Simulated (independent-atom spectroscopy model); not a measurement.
Line intensities are computed for a thin foil, without absorption or detector efficiency. Only a fixed set of main lines is modelled (Kα, Kβ; from Sc Lℓ, Lη, Lα, Lβ1-4,6,15, Lγ1-3; from Gd Mα and Mβ, which are rough), and Siegbahn partners within 80 eV are merged at their weighted mean. Lines under 0.5 % are left out. Conditions: 60 keV beam, spectrum up to 40 keV.

Q: Which composition gives this spectrum?

| energy (keV) | relative intensity |
| --- | --- |
| 0.446 | 4.8 |
| 0.454 | 1.6 |
| 0.511 | 19.0 |
| 0.518 | 6.6 |
| 0.525 | 100.0 |
| 0.590 | 1.7 |
| 1.041 | 33.3 |
| 2.767 | 1.6 |
| 3.133 | 42.7 |
| 3.317 | 16.4 |
| 3.389 | 4.1 |
| 3.528 | 4.3 |
| 3.718 | 1.7 |
| 3.951 | 0.76 |
| 4.950 | 40.7 |
| 5.427 | 5.4 |
| 22.984 | 2.2 |
| 23.174 | 4.2 |
| 26.083 | 1.1 |

In this model the signal per atom, relative to the largest, is 0.955 for the peak at 4.950, 0.586 for the peak at 0.525, 0.781 for the peak at 1.041, 1.00 for the peak at 3.133.

A. Na₂V₂Cd₂O₅
B. Na₂V₂CdO₆
C. Na₂V₂CdO₄
D. NaVCdO₄

A: D. Assignments: 0.446 V Lℓ, 0.454 V Lη, 0.511 V Lα1,2, 0.518 V Lβ1, 0.525 O Kα1,2, 0.590 V Lβ3,4, 1.041 Na Kα1,2, 2.767 Cd Lℓ, 3.133 Cd Lα1,2, 3.317 Cd Lβ1, 3.389 Cd Lβ3,4, 3.528 Cd Lβ2,15, 3.718 Cd Lγ1, 3.951 Cd Lγ2,3, 4.950 V Kα1,2, 5.427 V Kβ1,3, 22.984 Cd Kα2, 23.174 Cd Kα1, 26.083 Cd Kβ1,3. Intensity over signal per atom gives V 40.7/0.955 ≈ 43, O 100.0/0.586 ≈ 170, Na 33.3/0.781 ≈ 43, Cd 42.7/1.00 ≈ 43, in the ratio 1 : 4 : 1 : 1.
